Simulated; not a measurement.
Yb (fcc (Cu type), space group No. 225) is relaxed with the unnamed program at the PBE level (PAW). What lattice parameters of the conventional cell result?

a = 5.222 Å.

Its a lies over 2 % below tabulated measurements (5.49 Å). Another valence state is not the reason: the 4f shell is nearly full here (13.8 electrons), as in divalent ytterbium metal.

Space group Fm-3m (fcc (Cu type)). The cell was relaxed with PBE under the symmetry of its start. The workflow began spin-polarised and lost its moments. The 4f shell is in the valence. No Hubbard U is applied. Scalar-relativistic: spin–orbit coupling is off unless named, which matters more the heavier the elements.

Potentials: the earlier of the program's two PAW sets.
